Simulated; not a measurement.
A 4-atom cell of LaAgO2 (R-3m) from a materials database, relaxed with r2SCAN, was run under altered settings. All numbers are computed, without spin polarisation but where a row says otherwise.

```yaml
crystal:
  lattice:
    - [1.91008, 1.10279, 6.15216]
    - [-1.91008, 1.10279, 6.15216]
    - [0.00000, -2.20558, 6.15216]
  atoms:
    - { symbol: La, position: [0.50000, 0.50000, 0.50000] }
    - { symbol: Ag, position: [0.00000, 0.00000, 0.00000] }
    - { symbol: O, position: [0.11047, 0.11047, 0.11047] }
    - { symbol: O, position: [0.88953, 0.88953, 0.88953] }
```

The base run's other keys:
```yaml
kpoints:
  mp_grid: { grid: [4, 4, 4] }
hamiltonian:
  xc: hse06
scf:
  occupations: { method: fixed }
  n_extra_bands: 5
```

It takes 17 iterations with 1509 plane waves at 420 eV and 13 k points, and leaves a mean stress of +0.01 GPa. The gap over this mesh is 4.271 eV. It ran on 4 threads of Arm Neoverse N1, on a shared host.

Outcomes, with energy and stress as changes against the base:
```
                                     setting    outcome  ΔF (meV/atom)  Δ mean stress (GPa)  gap on the mesh (eV)  iterations  wall time
PBE hybrid, exx coeff 0.15, omega 0.2078 1/Å  converged              –                 +0.6                 3.766          14       33 s
                     hamiltonian.xc: lc_wpbe  converged              –                 -0.2                 9.197          21       49 s
            scf.occupations: fermi_dirac 0.2  converged            0.0                  0.0                 4.271          17       38 s
```
A dash marks a value that wasn't obtained or can't be compared. Stress is positive in compression. The base took 37 s.

- PBE hybrid, exx coeff 0.15, omega 0.2078 1/Å. That is 15 % exact exchange, screened with ω = 0.2078 1/Å, against HSE06's 25 % screened at 0.208 1/Å. The mean stress moves by +0.6 GPa and the gap on the mesh by -0.505 eV (to 3.766). Totals of different functionals aren't comparable.
- hamiltonian.xc: lc_wpbe. The mean stress moves by -0.2 GPa and the gap on the mesh by +4.926 eV (to 9.197). It's another functional on the same cell, so totals aren't comparable.

Within 1 meV an atom, 0.1 GPa and 0.005 eV of the base stay: scf.occupations: fermi_dirac 0.2.

Spin-orbit coupling is left out.

The stress of a hybrid is loosely converged in these runs.

The meshes of the hybrids are coarse, so their gaps aren't converged to the digits shown.
